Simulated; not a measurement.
**Is this NbTe7 stable against decomposition?**

All numbers below come from DFT PBE, scalar-relativistic, plane waves, PAW. All cells share a 420 eV cutoff and Γ-centred k meshes spaced about 0.3 Å⁻¹ or finer (0.25 for metals, 2π included). No spin polarisation.

The zero of energy is the elements' standard structures at the same level; no fitted shifts are applied.

All energies are static (0 K, no zero-point motion). No dispersion correction is applied, so the spacing and binding between layers, chains or molecules are poorly described (NbTe7 R3m). These runs have no spin–orbit coupling, which can matter for Te. The reference form of Te is held partly by dispersion forces, which this level lacks.

The competitors are the elements and 7 reference phases of this chemical system (from databases or known types: Nb2Te3, Nb3Te, Nb3Te4, Nb5Te4, NbTe, NbTe2, NbTe4), relaxed at the same level; other known phases may be missing.

The candidate was reached from: random cell.

```cif
data_structure
_symmetry_space_group_name_H-M 'P 1'
_symmetry_Int_Tables_number 1
_cell_length_a 6.6586
_cell_length_b 6.6586
_cell_length_c 6.6586
_cell_angle_alpha 94.896
_cell_angle_beta 94.896
_cell_angle_gamma 94.896
_cell_volume 291.79
loop_
_atom_site_label
_atom_site_type_symbol
_atom_site_fract_x
_atom_site_fract_y
_atom_site_fract_z
_atom_site_occupancy
Nb1 Nb 0.81193 0.81193 0.81193 1
Te1 Te 0.49167 0.76959 0.09466 1
Te2 Te 0.09466 0.49167 0.76959 1
Te3 Te 0.76959 0.09466 0.49167 1
Te4 Te 0.09466 0.76959 0.49167 1
Te5 Te 0.76959 0.49167 0.09466 1
Te6 Te 0.49167 0.09466 0.76959 1
Te7 Te 0.06015 0.06015 0.06015 1
```

Problem. Into what would it decompose?

Solution. Its formation energy is 0.074 eV/atom. The lowest competing mixture at this composition is this:

```tsv
phase	space group	source	share of atoms	ΔE_f (eV/atom)
Te	-	element	0.3750	0.000
NbTe4	P4/mcc (No. 124)	COD	0.6250	-0.321
```

The mixture lies at -0.201 eV/atom, and the candidate lies 0.28 eV/atom above it (0.27 eV/atom from unrounded values). The candidate matches no cell in the subsets of the Crystallography Open Database and the Materials Project at hand. A phase this far over the hull is unlikely to be made. It holds Te–Te pairs (shortest 2.73 Å).
